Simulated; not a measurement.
K₂Se (anti-fluorite, space group No. 225) under volume change, plane-wave PAW PBEsol, scaled uniformly.

```
V (Å³/atom)  E − E(relaxed) (meV/atom)  P (GPa)  gap on the k-mesh (eV)
-----------  -------------------------  -------  ----------------------
33.435                            19.2     2.02                    2.31
34.538                             8.0     1.23                    2.24
35.640                             1.9     0.57                    2.17
36.742                             0.0     0.00                    2.11
37.844                             ___      ___                     ___
38.947                             ___      ___                     ___
40.049                            13.8    -1.24                    1.94
```

Q: Some entries are withheld; supply them.

A: 
- 37.844, E − E(relaxed) (meV/atom): 1.7
- 37.844, P (GPa): -0.48
- 37.844, gap on the k-mesh (eV): 2.05
- 38.947, E − E(relaxed) (meV/atom): 6.5
- 38.947, P (GPa): -0.89
- 38.947, gap on the k-mesh (eV): 1.99

Q: What does a third-order Birch–Murnaghan fit give for V₀, B₀ and B′?

A: V₀ = 36.74 Å³/atom, B₀ = 17.4 GPa, B′ = 4.4.

Q: How does the gap respond to pressure near equilibrium?

A: dE_g/d ln V ≈ -2.0 eV, so dE_g/dP = −(dE_g/d ln V)/B₀ ≈ 120 meV/GPa (for the gap sampled on this mesh).

Space group Fm-3m (anti-fluorite). The first step of the workflow began from a Materials Project structure, measured or hypothetical; the Crystallography Open Database files this formula in space group No. 225, but the cells were not matched. Whether it is the stable phase at ambient conditions was not checked. Symmetry was held in the PBEsol relaxation; whether a distortion lowers the energy is not shown. Scalar-relativistic: spin–orbit coupling is off unless named, which matters more the heavier the elements.

Potentials: the later of the program's two PAW sets.
